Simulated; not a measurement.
The relaxed structure here is a generated cell of AlFe: the first start was made by a random draw of sites in a space group, and the end was not matched to a known phase here, so it may be hypothetical. Known forms of AlFe include space group No. 221.

One stationary structure of AlFe. Level of theory: PBEsol (plane waves to 420 eV, PAW, scalar-relativistic).

```cif
data_Al4Fe4
_chemical_formula_sum 'Al4 Fe4'
_space_group_name_H-M_alt 'P 1'
_space_group_IT_number 1
_cell_length_a 6.08613
_cell_length_b 6.08613
_cell_length_c 4.90839
_cell_angle_alpha 90.000
_cell_angle_beta 90.000
_cell_angle_gamma 90.000
loop_
_space_group_symop_operation_xyz
  'x, y, z'
loop_
_atom_site_label
_atom_site_type_symbol
_atom_site_fract_x
_atom_site_fract_y
_atom_site_fract_z
_atom_site_occupancy
Al1 Al 0.50000 0.50000 0.75000 1
Al2 Al 0.50000 0.50000 0.25000 1
Al3 Al 0.50000 0.00000 0.00000 1
Al4 Al 0.00000 0.50000 0.50000 1
Fe1 Fe 0.83111 0.50000 0.00000 1
Fe2 Fe 0.16889 0.50000 0.00000 1
Fe3 Fe 0.50000 0.16889 0.50000 1
Fe4 Fe 0.50000 0.83111 0.50000 1
```

**Question.** Determine the symmetry and give the standard cell with its independent sites.

**Answer.** Space group P4₂/mmc (No. 131); a = 6.086 Å, b = 6.086 Å, c = 4.908 Å, α = 90.00°, β = 90.00°, γ = 90.00°

```csv
atom,site,symmetry,x,y,z
Al,2f,-4m2,0.5000,0.5000,0.2500
Al,2d,mmm.,0.5000,0.0000,0.0000
Fe,4m,m2m.,0.5000,0.1689,0.5000
```

**Question.** Give the shortest distances between elements (the closest pairs, up to four, under 3.6 Å).

**Answer.** Fe–Fe 2.06 Å; Al–Fe 2.36 Å; Al–Al 2.45 Å.

```yaml
volume_per_atom: 22.73 Å³
band_gap: no gap (metallic)
Density of states at the Fermi level: about 1.1 states/eV/atom (0.05 eV Fermi–Dirac broadening, 8×8×10 k-mesh)
magnetic_moment: net 1.19 μB/atom, ferromagnetic
```

Spin state reached: ferromagnetic (net 1.19 μB/atom), from parallel starting moments; other spin orders were not run from this start.

The run could not lose the symmetry of its start, so the end can be a saddle point.
